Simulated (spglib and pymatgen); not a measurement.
Space group P6₃/mmc (No. 194); a = 2.5195 Å, b = 2.5195 Å, c = 2.4460 Å, α = 90.00°, β = 90.00°, γ = 120.00°

| atom | site | symmetry | x | y | z |
|---|---|---|---|---|---|
| N | 2d | -6m2 | 0.6667 | 0.3333 | 0.2500 |

Q: How many optical modes are there at Γ, of which symmetry, and which show in IR and Raman spectra?

A: Point group 6/mmm, 2 atoms in the primitive cell, 6 modes. Γ = B1g + E2g + A2u + E1u. Acoustic: A2u + E1u. IR active: none. Raman active: E2g. Silent: B1g. (Labels as in phonopy's character tables, standard setting.)

Q: Can this crystal be polar, piezoelectric or chiral, and how many independent tensor components has it?

A: 
- Point group = 6/mmm
- Centre of inversion = yes
- Chiral (Sohncke) group = no
- Spontaneous polarisation = forbidden
- Dielectric tensor = 2 independent; non-zero ε11, ε22, ε33
- Piezoelectric tensor = all zero
- Elastic tensor = 5 independent; non-zero C11, C12, C13, C22, C23, C33, C44, C55, C66

(Cartesian frame: a along x, b in the xy plane; Voigt indices.)

The structure is the DFT-relaxed one (GGA, GGA+U or r2SCAN) of Materials Project entry mp-1061298. Worked out with spglib and pymatgen to 0.01 Å.
